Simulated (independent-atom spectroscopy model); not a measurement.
# Sm₅Tl₃: electron backscattering and penetration

Material: Sm₅Tl₃, density 9.273 g/cm³ (from a DFT-relaxed cell). Monte Carlo simulation with 6000 electron tracks, free-atom Dirac elastic cross sections and the Joy-Luo stopping power; no straggling, secondaries or channelling.

Input settings:

```yaml
task: "sem"
elements: ["Sm", "Tl"]
counts: [5, 3]
density: 9.273   # g/cm^3
beam_energy: [2, 7, 10]   # keV
tilt: 70   # deg
```

Beam tilt 70° from the normal.

```
beam (keV)  backscatter coefficient  mean exit energy / beam energy  depth holding 99 % of tracks (nm)  median deposition depth (nm)  radius holding 90 % of exits (nm)
         2                     0.63                            0.78                                 35                           6.7                                 20
         7                     0.67                            0.83                                190                            44                                110
        10                     0.66                            0.84                                320                            81                                180
```

Run: 0.48 s of CPU time on 1 thread of Intel(R) Xeon(R) Processor @ 2.60GHz (shared host), peak memory 0.87 GiB.
